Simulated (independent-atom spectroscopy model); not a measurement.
Simulated: specular X-ray reflectivity by Parratt recursion with Névot-Croce roughness and Henke factors; no beam divergence or background; θ is the grazing angle of incidence, not 2θ. Photon energy 8047.8 eV (λ = 1.5406 Å).

Task: A film of In₂O₃ lies on SiC (density 3.21 g/cm³, roughness 0.25 nm). What thickness, density and surface roughness give this curve?

(θ (°), log₁₀ R): (0.090, -0.02), (0.130, -0.03), (0.170, -0.04), (0.210, -0.05), (0.250, -0.07), (0.290, -0.10), (0.330, -0.16), (0.370, -0.39), (0.410, -1.22), (0.450, -1.09), (0.490, -1.32), (0.530, -2.09), (0.570, -1.95), (0.610, -1.78), (0.650, -2.07), (0.690, -2.85), (0.730, -2.66), (0.770, -2.35), (0.810, -2.49), (0.850, -3.09), (0.890, -3.64), (0.930, -2.96), (0.970, -2.86), (1.010, -3.16), (1.050, -4.15), (1.090, -3.85), (1.130, -3.33), (1.170, -3.34), (1.210, -3.78), (1.250, -5.76), (1.290, -4.08), (1.330, -3.71), (1.370, -3.80), (1.410, -4.34), (1.450, -5.77), (1.490, -4.34), (1.530, -4.08), (1.570, -4.22), (1.610, -4.80), (1.650, -5.33), (1.690, -4.60), (1.730, -4.42), (1.770, -4.59), (1.810, -5.10), (1.850, -5.28), (1.890, -4.86), (1.930, -4.74), (1.970, -4.91), (2.010, -5.29), (2.050, -5.35)

Result: The curve was made with thickness 22.1 nm, density 7.01 g/cm³ and roughness 0.75 nm. In a fit the fringe spacing fixes the thickness, the fringe contrast, and the critical angle where the film's is the higher one, the density, and the decay at high angle the roughness. Three successive clear minima on this grid, from 1.45° to 1.85°, give λ/(2Δsin θ) ≈ 22 nm without a refraction correction.
